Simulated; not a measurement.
YMn$_{2}$Si$_{2}$: which magnetic order is lowest?

```yaml
crystal:
  lattice:
    - [-1.96200, 1.96200, 5.22850]
    - [1.96200, -1.96200, 5.22850]
    - [1.96200, 1.96200, -5.22850]
  atoms:
    - { symbol: Y, position: [0.00000, 0.00000, 0.00000] }
    - { symbol: Mn, position: [0.75000, 0.25000, 0.50000] }
    - { symbol: Mn, position: [0.25000, 0.75000, 0.50000] }
    - { symbol: Si, position: [0.37500, 0.37500, 0.00000] }
    - { symbol: Si, position: [0.62500, 0.62500, 0.00000] }
```

All energies were calculated with an electronic-structure code (PBE; 420 eV; 8×8×8 Γ-centred mesh; fermi-dirac occupations of width 0.050 eV). The atoms are fixed and numbered as listed; spin is collinear, without spin-orbit coupling.

The cycle has several fixed points for this cell. Moments (μB):

| state | Mn2 | Mn3 | other atoms together | size of the net moment a cell |
| --- | --- | --- | --- | --- |
| A | -0.65 | 2.42 | -0.08 | 1.72 |
| B | 1.82 | 1.82 | -0.19 | 3.58 |
| C | 0.00 | 0.00 | 0.00 | 0.00 |

Site moments are taken in small spheres that don't touch (radius about 0.4 of the atom's shortest bond), so those of the magnetic atoms read low, and they needn't add up to the net moment. State C was run without spin polarisation.

Problem. Rank the states by energy at zero smearing.

Solution. State B (parallel moments) is lowest; A (antiparallel, not compensated) lies 50 meV above it, C (without moments) lies 121 meV above it, all counted an atom of the cell.

Problem. How much does the cell gain by forming moments?

Solution. 121 meV an atom of the cell, or 303 meV for each Mn atom, against state C, which has none. In a metal like this the level decides whether moments form at all, so this is no ordering energy.

The cell is that of a Crystallography Open Database entry, unchanged. Note on the entry: the entry's cell lengths or inner coordinates differ somewhat from later room-temperature determinations.

Caveats: only orders that fit this cell and collinear spins were tried, so the true order may need a larger cell or canted moments; atoms and cell are not relaxed, and each state would relax in its own way; the k mesh is coarse, so differences of a few meV are uncertain where a state is a metal; one start a pattern, so a lower state of the same pattern may exist; the atoms stand off equilibrium, with forces up to 0.5 eV/Å.
